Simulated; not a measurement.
Molecular dynamics on a 1×1×1 supercell (4 atoms) of Ba2NCl (R-3m), relaxed with r2SCAN. Forces come from PBEsol: Langevin thermostat and barostat (NPT), 1300 K, steps of 1 fs. Computed, non-magnetic; the trajectory is short and the cell small, so nothing here is a converged average.

```yaml
crystal:
  lattice:
    - [2.0515737744, 1.1844766709, 7.6233773978]
    - [-2.0515737744, 1.1844766709, 7.6233773978]
    - [0.0, -2.3689533418, 7.6233773978]
  atoms:
    - { symbol: Ba, position: [0.2310425535, 0.2310425535, 0.2310425535] }
    - { symbol: Ba, position: [0.7689574465, 0.7689574465, 0.7689574465] }
    - { symbol: "N", position: [0.5, 0.5, 0.5] }
    - { symbol: Cl, position: [0.0, 0.0, 0.0] }
kpoints:
  mp_grid: { grid: [4, 4, 4] }
hamiltonian:
  xc: pbesol
scf:
  occupations: { method: fermi_dirac, width: 0.112 }
md:
  ensemble: npt_langevin
  temperature: 1300
  timestep: 1.0
  n_steps: 20
  initial_velocities: maxwell_boltzmann
  seed: 9606
```

Run as `dft run input.yaml --threads 4 --pin off --max-ram 4608MiB --backend cpu --events-out ev --progress --plain --runs-dir out`. Wall time 68 s on 4 threads of Arm Neoverse N1 (shared host), load about 0.9 per core; peak host memory 0.46 GiB.

```tsv
step	t (fs)	T (K)	free energy F from step 0 (meV/atom)	kinetic energy (meV/atom)	pressure (GPa)	volume (Å³/atom)	largest force (eV/Å)
0	0	975	0.0	126.0	-1.15	27.79	0.04
1	1	850	0.0	109.8	-1.19	27.78	0.06
2	2	920	0.3	118.9	-1.12	27.77	0.12
3	3	1021	0.7	132.0	-1.03	27.76	0.18
4	4	889	1.5	114.9	-1.04	27.75	0.25
5	5	924	2.6	119.5	-0.99	27.74	0.32
6	6	858	4.1	110.9	-1.00	27.75	0.38
7	7	838	5.9	108.3	-1.01	27.77	0.44
8	8	856	7.8	110.7	-1.00	27.79	0.50
9	9	726	9.9	93.9	-1.04	27.80	0.56
10	10	753	11.9	97.3	-1.00	27.81	0.62
11	11	701	13.7	90.6	-0.97	27.80	0.67
12	12	659	15.1	85.2	-0.92	27.78	0.70
13	13	580	16.1	74.9	-0.88	27.75	0.72
14	14	663	16.9	85.7	-0.75	27.72	0.73
15	15	612	17.6	79.2	-0.69	27.69	0.74
16	16	759	18.5	98.1	-0.52	27.66	0.75
17	17	740	19.2	95.6	-0.42	27.61	0.75
18	18	932	20.0	120.5	-0.21	27.56	0.76
19	19	1147	20.7	148.3	0.04	27.51	0.76
20	20	1074	21.4	138.9	0.15	27.45	0.75
```

The temperature starts at 975 K, is lowest at step 13 (580 K, 13 fs) and ends at 1074 K. The first value is 3/4 of the setting, since velocities are drawn without the motion of the centre of mass and T is counted over all atoms.

Positions (Å) and forces (eV/Å) at step 20:
```
cell (Å): 2.043 1.180 7.592; -2.043 1.180 7.592; 0.000 -2.359 7.592
Ba  -0.048  -0.017   5.231     0.106   0.029   0.024
Ba  -0.011   0.023  17.529    -0.178  -0.131  -0.501
N   -0.178  -0.066  11.288     0.345   0.099   0.657
Cl   0.210  -0.034   0.011    -0.272   0.003  -0.180
```
